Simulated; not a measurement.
Phonons of a relaxed structure of Li by density-functional perturbation theory (low response-accuracy setting, no LO–TO term) at Γ and zone-boundary points with q components 0 or ½ of the primitive reciprocal vectors. These are r2SCAN (plane waves to 500 eV, PAW, scalar-relativistic) values and carry that method's errors. Γ-centred k-mesh 20×20×20, Fermi–Dirac smearing 0.05 eV. The values are rounded to 5 cm⁻¹; in metals and narrow-gap cells they move by 10 % and more with mesh and smearing.

```yaml
crystal:
  lattice:
    - [-1.73893, 1.73893, 1.73660]
    - [1.73893, -1.73893, 1.73660]
    - [1.73893, 1.73893, -1.73660]
  atoms:
    - { symbol: Li, position: [0.00000, 0.00000, 0.00000] }
```

Space group Im-3m (No. 229), bcc (W type).

| q | wavenumbers (cm⁻¹; i marks imaginary) |
|---|---|
| Γ | 0 (×3) |
| (½, 0, 0) | 50, 185, 325 |
| (½, ½, 0) | 50, 185, 325 |
| (½, ½, ½) | 330 (×3) |

No instability shows at these points (nothing beyond 15i cm⁻¹, the threshold used here). Other wavevectors were not sampled, so this does not prove stability.

No spin polarisation in the result.
